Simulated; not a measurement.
Data:

ReO₃:
```
CELL_PARAMETERS angstrom
      3.72291     0.00000     0.00000
      0.00000     3.72291     0.00000
      0.00000     0.00000     3.72291
ATOMIC_POSITIONS crystal
  Re 0.00000 0.00000 0.00000
  O  0.50000 0.00000 0.00000
  O  0.00000 0.50000 0.00000
  O  0.00000 0.00000 0.50000
```

This is the LDA-relaxed structure.

Question: All from the unnamed program at the LDA level (PAW), unless another level is named. Predict the electronic character.

Answer: metallic (no gap).

Question: Give the density of states at the Fermi level.

Answer: 0.22 states/eV per atom (mean over ±0.08 eV).

Question: What about the formation energy from the elements (no fitted shifts)?

Answer: -172 kJ/mol of atoms.

Space group Pm-3m (ReO3 type). Symmetry was held in the LDA relaxation; of distortions, only those at the zone centre were tested. No spin polarisation was allowed. With an odd number of electrons in the cell and no spin polarisation, the count alone makes it a metal. The references are the lowest solids computed at this level, not always the standard phases (solids in place of the gases). Scalar-relativistic: spin–orbit coupling is off unless named, which matters more the heavier the elements.

Potentials: the later of the program's two PAW sets.
